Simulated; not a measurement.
**AuBr: computed property card**

AuBr:
```yaml
crystal:
  lattice:
    - [-3.41685, 3.41685, 4.41704]
    - [3.41685, -3.41685, 4.41704]
    - [3.41685, 3.41685, -4.41704]
  atoms:
    - { symbol: Au, position: [0.87500, 0.12500, 0.75000] }
    - { symbol: Au, position: [0.87500, 0.62500, 0.75000] }
    - { symbol: Au, position: [0.37500, 0.12500, 0.25000] }
    - { symbol: Au, position: [0.87500, 0.12500, 0.25000] }
    - { symbol: Br, position: [0.31430, 0.31430, 0.00000] }
    - { symbol: Br, position: [0.06430, 0.56430, 0.50000] }
    - { symbol: Br, position: [0.43570, 0.93570, 0.50000] }
    - { symbol: Br, position: [0.68570, 0.68570, 0.00000] }
```

Space group I4_1/amd (No. 141); conventional cell a = b = 6.8337 Å, c = 8.8341 Å, α = β = γ = 90.00°.

Method: LDA in a plane-wave PAW code. Structure relaxed to zero pressure with the same functional. Other levels are named where they apply.

### Cell and energy

* **Volume per atom**: 25.78 Å³
* **Density**: 8.92 g/cm³
* **Formation energy from the elements (no fitted shifts)**: 0.027 eV/atom

### Electronic structure

Band gap: 1.20 eV (direct)
Valence-band maximum: at Γ
Conduction-band minimum: at Γ
Electron effective mass: 0.091, 0.15, 0.15 mₑ (principal values)
Hole effective mass: 0.094, 2.2, 2.2 mₑ (principal values)

### Mechanics

* **Bulk modulus (Birch–Murnaghan fit)**: 22.2 GPa
* **Pressure derivative B′**: 6.2

### Dielectric response

Electronic dielectric constant ε∞ (DFPT): 6.38 (xx = yy), 6.99 (zz)
Born charges (a third of the trace): Au +0.61, Br -0.61 e

### Phonons

* **Highest zone-centre frequency (without LO–TO term)**: 254 cm⁻¹
* **Zone-centre stability**: unstable, softest mode 22i cm⁻¹
* **Dynamical stability on the path**: unstable, down to 22i cm⁻¹

The workflow started from an entry of the Crystallography Open Database (COD), which files this formula under 2 space groups. Whether it is the stable phase at ambient conditions was not checked. The LDA relaxation kept the symmetry of its start. The references are the lowest solids computed at this level, not always the standard phases. Spin–orbit coupling is left out wherever it is not named.

Potentials: the later of the program's two PAW sets.
